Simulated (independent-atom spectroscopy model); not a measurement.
# SrCdPt: electron backscattering and penetration

Material: SrCdPt, density 8.958 g/cm³ (from a cell in the Crystallography Open Database). Monte Carlo simulation with 6000 electron tracks, free-atom Dirac elastic cross sections and the Joy-Luo stopping power; no straggling, secondaries or channelling.

Beam tilt 45° from the normal.

| beam (keV) | backscatter coefficient | mean exit energy / beam energy | depth holding 99 % of tracks (nm) | median deposition depth (nm) | radius holding 90 % of exits (nm) |
| --- | --- | --- | --- | --- | --- |
| 15 | 0.52 | 0.78 | 650 | 180 | 370 |
| 25 | 0.52 | 0.80 | 1500 | 410 | 820 |
| 30 | 0.53 | 0.80 | 2000 | 540 | 1100 |

Run: 2.0 s of CPU time on 1 thread of Intel(R) Xeon(R) Processor @ 2.60GHz (shared host), peak memory 0.87 GiB.
